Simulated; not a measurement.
# How far is this HfOF2 from the hull?

The calculation used an electronic-structure code, DFT PBE, scalar-relativistic, plane waves, PAW. Settings: cutoff 420 eV, Γ-centred meshes spaced at most about 0.3 Å⁻¹ (2π included), Gaussian smearing. No spin polarisation.

Energies over the elements count from the elements' standard structures at the same level (F₂, O₂ as molecules), with no fitted energy shifts.

Temperature and zero-point effects are left out. These runs have no spin–orbit coupling, which can matter for Hf.

The competitors are the elements and 2 reference phases of this chemical system (from databases or known types: HfF4, HfO2), relaxed at the same level; other known phases may be missing.

The candidate was reached from: TiVAs2 type (P-3m1), changed on relaxing.

```cif
data_structure
_symmetry_space_group_name_H-M 'P6/mmm'
_symmetry_Int_Tables_number 191
_cell_length_a 3.9280
_cell_length_b 3.9280
_cell_length_c 3.9555
_cell_angle_alpha 90.000
_cell_angle_beta 90.000
_cell_angle_gamma 120.000
_cell_volume 52.85
loop_
_atom_site_label
_atom_site_type_symbol
_atom_site_symmetry_multiplicity
_atom_site_Wyckoff_symbol
_atom_site_fract_x
_atom_site_fract_y
_atom_site_fract_z
_atom_site_occupancy
Hf1 Hf 1 a 0.00000 0.00000 0.00000 1
O1 O 1 b 0.00000 0.00000 0.50000 1
F1 F 2 c 0.33333 0.66667 0.00000 1
```

The lowest competing mixture at this composition:

```csv
phase,space group,source,share of atoms,ΔE_f (eV/atom)
HfF4,C2/c (No. 15),Materials Project,0.6250,-3.710
HfO2,P2_1/c (No. 14),Materials Project,0.3750,-3.461
```

**Question.** What are the hull's energy here, the candidate's formation energy and its margin?

**Answer.** The hull lies at -3.617 eV/atom, the weighted sum of the last column. The candidate has -3.421 eV/atom, which is 196 meV/atom above it (195 meV/atom from unrounded values). The candidate matches no cell in the subsets of the Crystallography Open Database and the Materials Project at hand. It is metastable at best. Whether it is a true minimum wasn't tested by phonons.
